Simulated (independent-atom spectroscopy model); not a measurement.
**Angle-resolved photoemission from 1.4 nm InSb on GaN**

Calculated: angle-resolved photoelectron peak ratio of a uniform film on a substrate, with effective attenuation lengths from TPP-2M inelastic mean free paths (nominal band gaps) corrected for elastic scattering by the single-scattering albedo, Dirac-Hartree-Slater cross sections, magic-angle geometry in the dipole approximation. Angles are from the surface normal. Film InSb (5.62 g/cm³) on GaN (6.15 g/cm³), photon energy 5414.7 eV, peaks Sb 2p3/2 (film) and Ga 2s (substrate).

Attenuation lengths: 2.47 nm for the film peak in the film, 6.90 nm for the substrate peak in the film and 5.36 nm in the substrate.

The ratio is R = R∞·[1 − exp(−d/(L_f cos θ))]/exp(−d/(L_s cos θ)), with L_f and L_s the first two lengths and R∞ = 1.225 the ratio of the bulk signals, which holds the third.

| emission angle (°) | film/substrate ratio |
| --- | --- |
| 0 | 0.649 |
| 10 | 0.658 |
| 20 | 0.688 |
| 30 | 0.743 |
| 40 | 0.834 |
| 45 | 0.900 |
| 50 | 0.984 |
| 55 | 1.09 |
